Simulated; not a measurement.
CsHgCl3 (cubic perovskite)

```cif
data_Cl3CsHg
_chemical_formula_sum 'Cs1 Hg1 Cl3'
_space_group_name_H-M_alt 'Pm-3m'
_space_group_IT_number 221
_space_group_name_Hall '-P 4 2 3'
_cell_length_a 5.39739
_cell_length_b 5.39739
_cell_length_c 5.39739
_cell_angle_alpha 90.000
_cell_angle_beta 90.000
_cell_angle_gamma 90.000
loop_
_atom_site_label
_atom_site_type_symbol
_atom_site_symmetry_multiplicity
_atom_site_Wyckoff_symbol
_atom_site_fract_x
_atom_site_fract_y
_atom_site_fract_z
_atom_site_occupancy
Cs1 Cs 1 a 0.00000 0.00000 0.00000 1
Hg1 Hg 1 b 0.50000 0.50000 0.50000 1
Cl1 Cl 3 c 0.00000 0.50000 0.50000 1
```

Two coordinates are scanned: the volume, and the ratio of the stretch along z (the conventional c axis) to the stretch across it. Atoms keep their fractional coordinates.

Computed with PBE (plane waves to 420 eV, PAW, scalar-relativistic). k mesh 9×9×9 (Γ-centred), Fermi-Dirac smearing 0.05 eV. Compression counts positive. With partly filled bands, the response to shear is sensitive to the k mesh, so small differences along c/a are uncertain. CsHgCl3 was relaxed with its symmetry unable to fall. Spin-orbit coupling is left out, though Hg is heavy.

### Question
What σzz (GPa) does the calculation give at all points of the grid V/V₀ = 0.920, 0.947, 0.973, 1.000, 1.027, 1.053, 1.080 by (c/a)/(c/a)₀ = 0.960, 0.973, 0.987, 1.000, 1.013, 1.027, 1.040?

### Answer
σzz (GPa), with V/V₀ across and (c/a)/(c/a)₀ down:

| (c/a)/(c/a)₀ \ V/V₀ | 0.920 | 0.947 | 0.973 | 1.000 | 1.027 | 1.053 | 1.080 |
|---|---|---|---|---|---|---|---|
| 0.960 | 4.0 | 2.8 | 1.7 | 0.8 | 0.0 | -0.7 | -1.3 |
| 0.973 | 3.6 | 2.4 | 1.4 | 0.5 | -0.3 | -0.9 | -1.5 |
| 0.987 | 3.2 | 2.1 | 1.1 | 0.2 | -0.5 | -1.1 | -1.6 |
| 1.000 | 2.9 | 1.7 | 0.8 | 0.0 | -0.7 | -1.3 | -1.8 |
| 1.013 | 2.6 | 1.5 | 0.6 | -0.2 | -0.9 | -1.4 | -1.9 |
| 1.027 | 2.3 | 1.2 | 0.4 | -0.4 | -1.0 | -1.5 | -2.0 |
| 1.040 | 2.0 | 1.0 | 0.2 | -0.5 | -1.1 | -1.6 | -2.1 |

(A scan under strain: stresses follow from slopes of the energy per volume, elastic moduli from its curvatures.)
